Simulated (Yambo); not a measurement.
A free-standing BiSb monolayer (symmetry P3m1, slab cell 14.6 Å high), G0W0@PBEsol in Yambo with this input:

```
rim_cut
gw0
dyson
el_el_corr
HF_and_locXC
ppa
em1d
rim_w
RandQpts= 1000000
RandGvec= 2 Ry
CUTGeo= "slab z"
EXXRLvcs= 80 Ry
VXCRLvcs= 320 Ry
Chimod= "HARTREE"
% BndsRnXp
 1 | 162 |
%
NGsBlkXp= 7 Ry
% LongDrXp
 1.0 | 1.0 | 0.0 |
%
RandGvecW= 806 mRy
PPAPntXp= 27.2114 eV
% GbndRnge
 1 | 162 |
%
GTermKind= "BG"
DysSolver= "n"
ExtendOut
```

On a 6×6×1 mesh, with wavefunctions cut at 80 Ry, the gap (Γ → Γ) is 1.896 eV and the valence edge shifts by -0.840 eV.

### Question
What happens with this change: 2 Ry block?

### Answer
The gap falls by 0.153 eV, to 1.743 eV; the shift of the valence edge becomes -0.570 eV. Neither run is shown to be the converged limit.

The standard potentials for Bi, Sb keep a d shell in the valence without the s and p states of that shell. In tests on such compounds this moved G0W0 gaps by up to about 0.9 eV, so absolute quasiparticle energies here are unreliable; differences between settings are what counts.

Spin-orbit coupling is not included.

Geometry relaxed with PBEsol; primitive cell a = 4.1663 Å, b = 4.1663 Å, c = 14.6000 Å, α = 90.00°, β = 90.00°, γ = 120.00°.

This is a model layer cut from the bulk structure; whether it is stable on its own was not checked.

A shift is the quasiparticle energy of the state minus its PBEsol energy.
